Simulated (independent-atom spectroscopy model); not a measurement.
# Photoelectron survey of W

Material: W, density 19.3 g/cm³ (nominal value). Simulated survey. Each area is atoms × Dirac-Hartree-Slater cross section × dipole angular factor (unpolarised light) × TPP-2M mean free path, with flat transmission and tabulated elemental binding energies, so there are no chemical shifts. The TPP-2M gap parameter is set to 0, which shortens the paths if the solid is an insulator. At this photon energy non-dipole terms are ignored and TPP-2M is extrapolated. Listed are full shells bound by more than 14 eV, with kinetic energy above 150 eV and area above 1 % of the strongest (a doublet is listed only if both partners pass the cuts on binding and kinetic energy, and then whole if its stronger partner passes 1 %); Auger lines and the 2s levels of N, O and F are left out, and shallow levels are bands in real solids.

Input settings:

```yaml
task: "xps"
elements: ["W"]
counts: [1]
density: 19.3   # g/cm^3
photon_energy: 2984.3   # eV
source_analyser_angle: 45   # deg
valence_electrons: 6
tpp_gap_parameter: 0.0   # eV
```

Conditions: photon energy 2984.3 eV, 45° between source and analyser.

| binding energy (eV) | assignment | relative intensity |
| --- | --- | --- |
| 31.4 | W 4f7/2 | 7.3 |
| 33.6 | W 4f5/2 | 5.8 |
| 36.8 | W 5p3/2 | 3.2 |
| 45.3 | W 5p1/2 | 1.7 |
| 75.6 | W 5s | 1.6 |
| 243.5 | W 4d5/2 | 27.9 |
| 255.9 | W 4d3/2 | 19.9 |
| 423.6 | W 4p3/2 | 19.4 |
| 490.4 | W 4p1/2 | 9.3 |
| 594.1 | W 4s | 7.0 |
| 1809.0 | W 3d5/2 | 100.0 |
| 1872.0 | W 3d3/2 | 69.0 |
| 2281.0 | W 3p3/2 | 32.6 |
| 2575.0 | W 3p1/2 | 10.1 |
| 2820.0 | W 3s | 3.9 |
